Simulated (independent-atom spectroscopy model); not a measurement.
Simulated ion backscattering from a thin film (Rutherford cross sections with L'Ecuyer screening, mean atomic weights, no energy loss or resonances); ideal resolution, and atoms about as light as the ion give no peak. Conditions: 1 MeV ⁴He ions, scattering angle 165°.

Q: Which composition gives this spectrum?

```csv
energy (keV),relative intensity
668,9.7
704,6.0
821,100.0
926,87.5
```

In this model the signal per atom, relative to the largest, is 0.0556 for the peak at 668, 0.0682 for the peak at 704, 0.190 for the peak at 821, 1.00 for the peak at 926.

A. K₂Sc₃TlBr₇
B. K₂Sc₂TlBr₁₂
C. K₂Sc₂TlBr₈
D. K₂ScTlBr₆

A: D. Assignments: 668 K, 704 Sc, 821 Br, 926 Tl. Intensity over signal per atom gives K 9.7/0.0556 ≈ 180, Sc 6.0/0.0682 ≈ 88, Br 100.0/0.190 ≈ 530, Tl 87.5/1.00 ≈ 88, in the ratio 2 : 1 : 6 : 1.
